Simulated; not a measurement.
BaZrO3 (cubic perovskite), relaxed with LDA (plane waves, PAW): a = b = c = 4.1474 Å, α = β = γ = 90.00°.

| Property | Value |
|---|---|
| gap (eV) | 3.20 |
| ΔH_f (eV/atom) | -3.48 |
| B₀ by P(V) fit (GPa) | 175 |

The same phase is relaxed and computed with PBE in the same code. What are the cell and these values now?

a = 4.2272 Å, b = 4.2272 Å, c = 4.2272 Å, α = 90.00°, β = 90.00°, γ = 90.00°.

- gap (eV): 3.18
- ΔH_f (eV/atom): -3.27
- B₀ by P(V) fit (GPa): 149

Unstable at this level: BaZrO3, cubic perovskite with LDA. All cells were relaxed under the symmetry of their starts (and spin orders); stability against distortions was not tested throughout. Rows with no word on spin ran without spin polarisation. Spin–orbit coupling is left out wherever it is not named.

Potentials: the later of the program's two PAW sets.

The program is a plane-wave DFT code.

Formation energies count from the lowest solids of the elements computed at the same level, not from gases.
